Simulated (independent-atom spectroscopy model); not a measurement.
Simulated microprobe data: single-scattering Monte Carlo (8000 tracks, Dirac elastic cross sections, Joy-Luo stopping), k-ratios against notional pure-element standards, absorption on the way out, no fluorescence or Coster-Kronig feeding. H to Be give no line.

Question: At 25 keV and take-off angle 40° a compound of density 6.768 g/cm³ gives the k-ratios Y Lα 0.112, Zn Kα 0.789. It holds only these elements. What is its simplest formula?

Answer: The composition follows by iterating the matrix correction: YZn₅, with mass fractions Y 21.4 %, Zn 78.6 %. The matrix corrections, mass fraction over k-ratio, are Y 1.91, Zn 1.00; the escaping fractions of the generated X-rays are Y 0.34, Zn 0.97.

Run: 0.87 s of CPU time on 1 thread of Intel(R) Xeon(R) Processor @ 2.60GHz (shared host), peak memory 0.87 GiB. The time includes the standards where they had not yet been cached.
